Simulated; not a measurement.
Mn2S3: phonons across the zone

These are results of DFT PBE, scalar-relativistic, plane waves, PAW, not measurements. Settings: 420 eV plane-wave cutoff, Γ-centred 12×12×4 mesh, Gaussian smearing of 0.10 eV. Collinear spin, site moments 3.5, 3.5, 0.0, 0.0, 0.0 μB. Phonons by linear response, acoustic sum rule imposed.

The cell, relaxed at this level:
```
CELL_PARAMETERS angstrom
3.48106 0.00000 0.00000
-1.74053 3.01469 0.00000
0.00000 0.00000 9.34411
ATOMIC_POSITIONS crystal
Mn 0.66667 0.33333 0.83081
Mn 0.33333 0.66667 0.16919
S 0.66667 0.33333 0.29882
S 0.33333 0.66667 0.70118
S 0.00000 0.00000 0.00000
```

The structure comes from a generated guess, relaxed at this level; another structure or a mixture of phases may lie lower. In a metal, frequencies and elastic constants depend on the k mesh and the smearing, soft modes and shear constants most. Some empty bands missed the eigensolver's threshold. The q mesh is coarse, so values between its points are rough. No dispersion correction is applied, so modes and constants that involve weak contacts between layers, chains or molecules come out too soft.

Force constants from linear response on a 2×2×1 q mesh.

Path: Γ–M–K–Γ–A–L–H–A | L–M | H–K. Only the points of the 2×2×1 mesh were computed; the rest is interpolation, which is rough on so few points. On the mesh no mode is imaginary. Distance along the path (Å⁻¹), then the branches (cm⁻¹, negative for imaginary):
```
0.000  0 0 0 77 77 125 128 128 214 263 263 268 268 306 315
0.261  25 35 54 79 93 121 138 154 213 262 264 267 271 303 309
0.521  55 68 88 90 123 132 153 194 209 261 263 266 274 298 302
0.782  88 89 101 105 135 158 159 201 220 256 260 266 268 301 305
1.042  94 100 117 120 125 155 170 197 224 253 260 267 268 304 308
1.192  99 99 117 123 125 161 170 197 224 253 261 267 268 302 306
1.343  99 108 121 122 134 164 178 196 222 253 260 267 269 299 302
1.493  101 109 126 127 142 161 194 195 217 254 256 270 271 296 297
1.644  105 105 130 130 145 160 195 208 208 254 254 271 272 295 295
1.945  92 102 122 125 134 156 187 197 215 256 258 268 271 297 298
2.245  65 78 88 108 126 136 165 200 206 260 263 266 274 298 299
2.546  26 45 58 82 97 122 141 159 213 262 264 267 272 302 308
2.847  0 0 0 77 77 125 128 128 214 263 263 268 268 306 315
2.931  4 8 8 76 76 125 128 128 214 263 263 268 268 306 315
3.015  6 15 15 75 75 125 129 129 214 262 262 269 269 306 315
3.099  8 19 19 74 74 125 129 129 214 262 262 270 270 306 314
3.183  9 21 21 73 73 125 129 129 214 261 261 270 270 306 314
3.444  26 39 56 77 91 122 138 154 213 262 263 268 272 303 309
3.704  55 69 88 88 124 132 152 194 209 262 263 264 274 299 302
3.965  87 93 100 102 135 157 160 201 220 257 258 268 268 302 304
4.225  99 100 112 116 125 156 173 197 224 254 256 268 271 305 306
4.376  99 105 113 121 123 162 172 197 224 254 257 266 271 304 304
4.526  99 112 118 123 130 167 178 196 222 254 259 264 272 300 301
4.677  101 110 125 128 138 164 194 195 217 254 256 267 273 296 297
4.827  106 106 129 129 141 164 195 208 208 254 254 269 274 295 295
5.128  92 101 122 123 135 156 187 197 216 257 258 266 273 297 298
5.429  64 78 88 110 128 134 165 200 206 263 263 264 273 298 299
5.729  27 48 60 80 95 122 141 159 213 262 264 267 273 302 307
6.030  9 21 21 73 73 125 129 129 214 261 261 270 270 306 314
6.072  99 100 112 116 125 156 173 197 224 254 256 268 270 305 306
6.156  98 100 114 117 125 155 172 197 224 253 257 268 270 304 307
6.240  96 100 116 119 125 155 171 197 224 253 258 268 268 304 307
6.324  94 100 116 120 125 155 170 197 224 253 260 267 268 304 308
6.367  106 106 129 129 141 164 195 208 208 254 254 269 274 295 295
6.451  106 106 129 129 141 163 195 208 208 254 254 269 274 295 295
6.535  105 105 129 129 143 162 195 208 208 254 254 270 273 295 295
6.619  105 105 130 130 144 160 195 208 208 254 254 270 272 295 295
6.703  105 105 130 130 145 160 195 208 208 254 254 271 272 295 295
```

Time and hardware: the PBE phonon run behind this took 9 min (wall time) on 3 threads of Arm Neoverse V1, with a peak memory of 2.8 GiB. Launch command: `dft run input.yaml --threads 3 --pin off --max-ram 7680MiB --backend cpu --events-out ev --progress --plain --runs-dir out`. The host was shared, so the time is rough. The program was a development build.
